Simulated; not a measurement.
A run. Input:

Input:
```yaml
crystal:
  lattice:
    - [4.0685938774, 0.0, 0.0]
    - [0.0, 4.0685938774, 0.0]
    - [0.0, 0.0, 4.0685938774]
  atoms:
    - { symbol: Cs, position: [0.0, 0.0, 0.0] }
    - { symbol: Cl, position: [0.5, 0.5, 0.5] }
kpoints:
  mp_grid: { grid: [6, 6, 6] }
  band_path:
    path:
      - [[0.0, 0.0, 0.0], [0.0, 0.5, 0.0], [0.5, 0.5, 0.0], [0.0, 0.0, 0.0], [0.5, 0.5, 0.5], [0.0, 0.5, 0.0]]  # Γ-X-M-Γ-R-X
      - [[0.5, 0.5, 0.5], [0.5, 0.5, 0.0]]  # R-M
      - [VBM, CBM]
    npoints: 12
basis: { xc_grid: 2 }
hamiltonian:
  xc: pbesol
  pseudopotentials: { paw: { folder: ./paw }, kind: paw_fr }
magnetization: { noncollinear: true, spin_orbit: true }
scf:
  n_extra_bands: 12
  convergence: { dr2_threshold: 0.0000000001 }
  occupations: { method: gaussian, width: 0.01 }
checkpoint: { write: soc.run }
output: { eigenvalues: true }
```

Output (shortened):

```
Pseudopotential: Cs, paw, valence charge 9
Pseudopotential: Cl, paw, valence charge 7
Functional definition: PBEsol
non-collinear run that drives no moment, with spin-orbit …
Crystal: 2 atoms, lattice volume = 67.349 Å³
Basis set: ecut = 420 eV, 1357 PW (Γ), exchange–correlation on 60×60×60 points (8 copies of the dense FFT grid, shifted against one another)
Bands: 28, of which v1, the nominal top of the filled ones, is band 16 counted from 1 (15 counted from 0)
Symmetry: 48 space group operations + 48 with time reversal
k-points: 20 of 216
Projection manifold: j_resolved (fully-relativistic pseudo-atomic orbitals)
SCF iter   1: F=—  HF=-6655.512826 eV  |F-HF|=—  |Δ(HF+E_count)|=         —  Δρ=4.02e-2  dr2=1.95e0  dr2_m=0.00e0 (ungated)  ethr=3.10e-3  |M|=0.00e0 ∫|m|=0.00e0 μB  |m|>n=0.0e0 m-floor=0.0e0 τ_xc=0.0e0  β_m=0.30  ⟨swp⟩=8.8  Hψ=1704  notcnv=0  defer=2
preconditioner: auto → none
SCF iter   2: F=—  HF=-6654.878648 eV  |F-HF|=—  |Δ(HF+E_count)|=   6.34e-1  Δρ=1.23e-2  dr2=1.46e-1  dr2_m=0.00e0 (ungated)  ethr=3.10e-3  |M|=0.00e0 ∫|m|=0.00e0 μB  |m|>n=0.0e0 m-floor=0.0e0 τ_xc=0.0e0  β_m=0.35  ⟨swp⟩=3.0  Hψ=614  notcnv=0  defer=122
SCF iter   3: F=—  HF=-6654.832851 eV  |F-HF|=—  |Δ(HF+E_count)|=   4.58e-2  Δρ=4.84e-3  dr2=1.31e-2  dr2_m=0.00e0 (ungated)  ethr=9.12e-4  |M|=0.00e0 ∫|m|=0.00e0 μB  |m|>n=0.0e0 m-floor=0.0e0 τ_xc=0.0e0  β_m=0.55  ⟨swp⟩=3.8  Hψ=566  notcnv=0  defer=122
SCF iter   4: F=—  HF=-6654.834328 eV  |F-HF|=—  |Δ(HF+E_count)|=   1.48e-3  Δρ=8.74e-4  dr2=4.83e-4  dr2_m=0.00e0 (ungated)  ethr=8.21e-5  |M|=0.00e0 ∫|m|=0.00e0 μB  |m|>n=0.0e0 m-floor=0.0e0 τ_xc=0.0e0  β_m=0.68  ⟨swp⟩=2.8  Hψ=459  notcnv=0  defer=122
SCF iter   5: F=—  HF=-6654.834569 eV  |F-HF|=—  |Δ(HF+E_count)|=   2.41e-4  Δρ=1.30e-4  dr2=1.15e-5  dr2_m=0.00e0 (ungated)  ethr=3.02e-6  |M|=0.00e0 ∫|m|=0.00e0 μB  |m|>n=0.0e0 m-floor=0.0e0 τ_xc=0.0e0  β_m=0.76  ⟨swp⟩=2.5  Hψ=436  notcnv=0  defer=122
SCF iter   6: F=—  HF=-6654.834570 eV  |F-HF|=—  |Δ(HF+E_count)|=   1.94e-6  Δρ=1.76e-5  dr2=1.54e-7  dr2_m=0.00e0 (ungated)  ethr=7.16e-8  |M|=0.00e0 ∫|m|=0.00e0 μB  |m|>n=0.0e0 m-floor=0.0e0 τ_xc=0.0e0  β_m=0.88  ⟨swp⟩=2.1  Hψ=354  notcnv=0  defer=122
SCF iter   7: F=—  HF=-6654.834571 eV  |F-HF|=—  |Δ(HF+E_count)|=   2.50e-7  Δρ=2.18e-6  dr2=5.72e-9  dr2_m=0.00e0 (ungated)  ethr=9.63e-10  |M|=0.00e0 ∫|m|=0.00e0 μB  |m|>n=0.0e0 m-floor=0.0e0 τ_xc=0.0e0  β_m=0.87  ⟨swp⟩=2.0  Hψ=367  notcnv=0  defer=122
SCF iter   8: F=-6654.834571 eV  HF=-6654.834571 eV  |F-HF|=4.46e-11  |Δ(HF+E_count)|=  6.81e-10  Δρ=3.28e-7  dr2=7.90e-11  dr2_m=0.00e0 (ungated)  ethr=1.00e-12  |M|=0.00e0 ∫|m|=0.00e0 μB  |m|>n=0.0e0 m-floor=0.0e0 τ_xc=0.0e0  ⟨swp⟩=9.9  Hψ=1707  notcnv=0
SCF 1 converged in 8 iterations: F = -6654.834571 eV  dr2 = 7.90e-11
NSCF: frozen V_eff on 20 k-points
NSCF: frozen V_eff on 20 k-points
NSCF: frozen V_eff on 20 k-points
NSCF: frozen V_eff on 19 k-points
NSCF: frozen V_eff on 4 k-points
NSCF: frozen V_eff on 3 k-points
NSCF: frozen V_eff on 3 k-points
NSCF: frozen V_eff on 3 k-points
NSCF: frozen V_eff on 3 k-points
NSCF: frozen V_eff on 87 k-points
SCF converged after 8 iterations
Magnetization: |M| = 0.0000 μB,  M = (+0.0000, +0.0000, +0.0000) μB
Absolute magnetization: 0.0000 μB (∫|m|)
  site 0: m = (+0.0000, +0.0000, +0.0000) μB, |m| = 0.0000 μB  (R = 1.45 Å)
  site 1: m = (+0.0000, +0.0000, +0.0000) μB, |m| = 0.0000 μB  (R = 1.45 Å)
Free energy (F): -6654.834571 eV
Harris-Foulkes:  -6654.834571 eV  (|F-HF|=4.46e-11)
Internal energy: -6654.834571 eV  (E = F + TS)
E sigma→0 (E₀):  -6654.834571 eV
Fermi energy:    5.934557 eV
--- Per-component energies (eV) ---
  E_band       = -49.804536
  E_kinetic    = 298.226783
  E_local      = -400.016692  (includes V_loc(G=0)·N_el)
  E_nonlocal   = 54.824728
  E_hartree    = 131.918442
  E_xc         = -285.700975
  E_vxc        = -255.129008  (∫ρ·V_xc dr)
  E_paw        = -5622.784052  (= ΣΔE_a)
  E_vpaw       = -11.547294  (= ΣTr[D̂ρ^β])
  E_aug_tail   = 0.000109  (compensation charges beyond the density's cutoff)
  E_ewald      = -831.526459
  E_core_change = 0.223545  (= ΣΔE_core)
  E_smearing   =  0.000000  (= −TS)
  E_closure    =  0.000000  (closes the sum)
  Σ components = -6654.834571   (vs F -6654.834571, Δ=0.00e0)
  [band-id]    e_kinetic+e_local+e_nonlocal+2·e_hartree+e_vxc+e_vpaw+e_augmentation_tail = -49.804489   (vs E_band -49.804536, Δ=4.63e-5)
--- Band table (eV; the first three rows and the last of 20) ---
  k-point 0: bands = ["-15.9997", "-15.9997", "-8.9279", "-8.9279", "-3.6147", "-3.6147", "-1.9576", "-1.9576", "-1.9576", "-1.9576", "3.1397", "3.1397", "3.3575", "3.3575", "3.3575", "3.3575", "8.5117", "8.5117", "8.5117", "8.5117", "8.5252", "8.5252", …
  k-point 1: bands = ["-15.9753", "-15.9753", "-8.9425", "-8.9425", "-3.6427", "-3.6427", "-2.0566", "-2.0566", "-1.9100", "-1.9100", "2.8699", "2.8699", "3.1779", "3.1779", "3.2820", "3.2820", "8.7044", "8.7044", "9.1144", "9.1144", "9.2784", "9.2784", …
  k-point 2: bands = ["-15.9255", "-15.9255", "-8.9759", "-8.9759", "-3.7152", "-3.7152", "-2.1951", "-2.1951", "-1.8102", "-1.8102", "2.2574", "2.2574", "3.0311", "3.0311", "3.1233", "3.1233", "9.2178", "9.2178", "10.3050", "10.3050", "11.0628", "11.0628", …
  k-point 19: bands = ["-15.7392", "-15.7392", "-8.7434", "-8.7434", "-4.1288", "-4.1288", "-2.5883", "-2.5883", "-2.5883", "-2.5883", "1.9904", "1.9904", "2.0800", "2.0800", "2.0800", "2.0800", "11.8823", "11.8823", "11.8823", "11.8823", "11.8847", …
```

Cost: roughly 60 core-seconds on shared cores.

Space group Pm-3m (CsCl type). The cell was relaxed with PBEsol under the symmetry of its start.

Potentials: the earlier of the program's two PAW sets. The files were generated under PBE; for other functionals the program regenerates the frozen cores, and for LDA and PBEsol the local potential too.

The program is a plane-wave DFT code.
